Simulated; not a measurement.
Input file:

```yaml
crystal:
  lattice:
    - [4.3370487322, 0.0, 0.0]
    - [0.0, 4.3370487322, 0.0]
    - [0.0, 0.0, 4.3370487322]
  atoms:
    - { symbol: Cd, position: [0.0, 0.5, 0.5] }
    - { symbol: Cd, position: [0.5, 0.0, 0.5] }
    - { symbol: Cd, position: [0.5, 0.5, 0.0] }
    - { symbol: Ir, position: [0.0, 0.0, 0.0] }
basis:
  ecutwfc: 420
kpoints:
  mp_grid: { grid: [10, 10, 10] }
hamiltonian:
  xc: pbesol
scf:
  occupations: { method: gaussian, width: 0.1 }
output:
  forces: true
  stress: true
  eigenvalues: true
```

Launched with
```bash
dft run input.yaml --threads 1 --pin off --max-ram 1331MiB --backend cpu --events-out ev --progress --plain --runs-dir out
```

Level of theory: DFT PBEsol, scalar-relativistic, plane waves, PAW.

Abridged output (iterations and final results):

```
SCF iter   1: F=—  HF=-36350.382961 eV  |F-HF|=—  |Δ(HF+E_count)|=         —  Δρ=1.08e-2  dr2=1.71e-1  ethr=1.77e-3  ⟨swp⟩=6.2  Hψ=8914  notcnv=0  defer=33
SCF iter   2: F=—  HF=-36350.363777 eV  |F-HF|=—  |Δ(HF+E_count)|=   1.92e-2  Δρ=5.53e-3  dr2=5.15e-2  ethr=2.22e-4  ⟨swp⟩=1.0  Hψ=3081  notcnv=0  defer=34
SCF iter   3: F=—  HF=-36350.356244 eV  |F-HF|=—  |Δ(HF+E_count)|=   7.53e-3  Δρ=7.01e-4  dr2=5.39e-4  ethr=6.69e-5  ⟨swp⟩=2.0  Hψ=2711  notcnv=0  defer=34
SCF iter   4: F=—  HF=-36350.356193 eV  |F-HF|=—  |Δ(HF+E_count)|=   5.09e-5  Δρ=2.62e-4  dr2=7.66e-5  ethr=7.00e-7  ⟨swp⟩=2.9  Hψ=4000  notcnv=0  defer=34
SCF iter   5: F=—  HF=-36350.356212 eV  |F-HF|=—  |Δ(HF+E_count)|=   1.96e-5  Δρ=6.62e-5  dr2=3.58e-6  ethr=9.95e-8  ⟨swp⟩=2.6  Hψ=4519  notcnv=0  defer=34
SCF iter   6: F=—  HF=-36350.356212 eV  |F-HF|=—  |Δ(HF+E_count)|=   2.64e-8  Δρ=1.68e-5  dr2=2.97e-7  ethr=4.66e-9  ⟨swp⟩=2.7  Hψ=3952  notcnv=0  defer=34
SCF iter   7: F=-36350.356212 eV  HF=-36350.356212 eV  |F-HF|=1.06e-9  |Δ(HF+E_count)|=   2.10e-8  Δρ=2.85e-6  dr2=5.99e-9  ethr=1.30e-10  ⟨swp⟩=8.6  Hψ=9570  notcnv=0
SCF 1 converged in 7 iterations: F = -36350.356212 eV  dr2 = 5.99e-9
SCF converged after 7 iterations
Free energy (F): -36350.356212 eV
Harris-Foulkes:  -36350.356212 eV  (|F-HF|=1.06e-9)
Internal energy: -36350.346667 eV  (E = F + TS)
E sigma→0 (E₀):  -36350.351440 eV
Entropy (-TS):   -0.009545 eV (-2.386 meV/atom)
Fermi energy:    15.227251 eV
--- Per-component energies (eV) ---
  E_band       = -1349.666251
  E_kinetic    = 2132.729018
  E_local      = -10029.558283  (includes V_loc(G=0)·N_el)
  E_nonlocal   = 184.307908
  E_hartree    = 4585.546609
  E_xc         = -790.083623
  E_vxc        = -959.098871  (∫ρ·V_xc dr)
  E_paw        = -21127.595720  (= ΣΔE_a)
  E_vpaw       = -1849.143528  (= ΣTr[D̂ρ^β])
  E_aug_tail   = 0.000067  (compensation charges beyond the density's cutoff)
  E_ewald      = -11306.983809
  E_core_change = 1.291164  (= ΣΔE_core)
  E_smearing   = -0.009545  (= −TS)
--- Forces (eV/Å), atoms counted from 1 ---
  atom   1  Cd     0.00000000     0.00000000     0.00000000
  atom   2  Cd     0.00000000     0.00000000     0.00000000
  atom   3  Cd     0.00000000     0.00000000     0.00000000
  atom   4  Ir     0.00000000     0.00000000     0.00000000
--- Stress (GPa, compression-positive) ---
      -13.010329       0.000000       0.000000
        0.000000     -13.010329       0.000000
        0.000000       0.000000     -13.010329
  P = ⅓ Tr σ = -13.0103 GPa (-130.103 kbar)
--- Band table (eV; the first three rows and the last of 56) ---
  k-point 0: bands = ["-87.2636", "-87.2598", "-87.2598", "-75.7870", "-48.4125", "-48.4125", "-48.4125", "-48.3069", "-48.3069", "-48.3069", "-48.3055", "-48.3055", "-48.3055", "-32.6487", "-32.6487", "-32.6487", "5.6555", "5.9084", "5.9084", "5.9084", "6.2462", "6.2462", "6.6946", "6.8499", "6.8499", "6.8499", "7.0864", "7.0864", "7.4542", "7.4845", "7.4845", "7.4845", "13.3151", "13.3151", "14.3784", "14.3784", "14.3784", "15.2285", "15.2285", "15.2285", "18.2057", "19.1970", "19.1970", "22.7821", "22.7821", "22.7821", "23.7049"]
  k-point 1: bands = ["-87.2636", "-87.2599", "-87.2598", "-75.7870", "-48.4124", "-48.4124", "-48.4123", "-48.3071", "-48.3069", "-48.3069", "-48.3056", "-48.3056", "-48.3056", "-32.6488", "-32.6487", "-32.6487", "5.6870", "5.9186", "5.9366", "5.9366", "6.2595", "6.2757", "6.7837", "6.8393", "6.8534", "6.8534", "7.0662", "7.0879", "7.4346", "7.4353", "7.4353", "7.4845", "13.1080", "13.3200", "14.1517", "14.1517", "14.3741", "14.8010", "15.5608", "15.5608", "18.4597", "19.0850", "19.7609", "22.7021", "22.7031", "22.7031", "23.2193"]
  k-point 2: bands = ["-87.2633", "-87.2601", "-87.2598", "-75.7870", "-48.4121", "-48.4121", "-48.4117", "-48.3078", "-48.3070", "-48.3070", "-48.3058", "-48.3058", "-48.3056", "-32.6492", "-32.6487", "-32.6487", "5.7756", "5.9467", "6.0200", "6.0200", "6.2941", "6.3589", "6.8103", "6.8604", "6.8604", "6.9274", "7.0911", "7.1343", "7.3004", "7.3004", "7.3779", "7.4846", "12.3461", "13.3334", "13.8090", "13.8090", "14.3627", "14.3649", "16.2216", "16.2216", "18.6542", "18.7984", "21.2841", "22.1041", "22.1041", "22.2823", "22.5378"]
  k-point 55: bands = ["-87.2611", "-87.2611", "-87.2611", "-75.7870", "-48.4367", "-48.3969", "-48.3969", "-48.3208", "-48.3208", "-48.3208", "-48.2944", "-48.2944", "-48.2944", "-32.6496", "-32.6496", "-32.6496", "5.9840", "6.0205", "6.0205", "6.0205", "6.4839", "6.4839", "6.4839", "6.8129", "6.8129", "6.8129", "7.0256", "7.0256", "7.4201", "7.4201", "7.4201", "12.3201", "12.3201", "12.3201", "12.9048", "13.8927", "13.8927", "13.8927", "14.5354", "14.5354", "15.6674", "17.1090", "17.1090", "17.1090", "28.1865", "28.4510", "28.4510"]
```

Self-consistency was reached.

Spin–orbit coupling is left out, which can shift energies with elements as heavy as these.

The PBEsol single point behind this (4 atoms in its input) took 29 s on one thread (processor not recorded). The program was a development build.
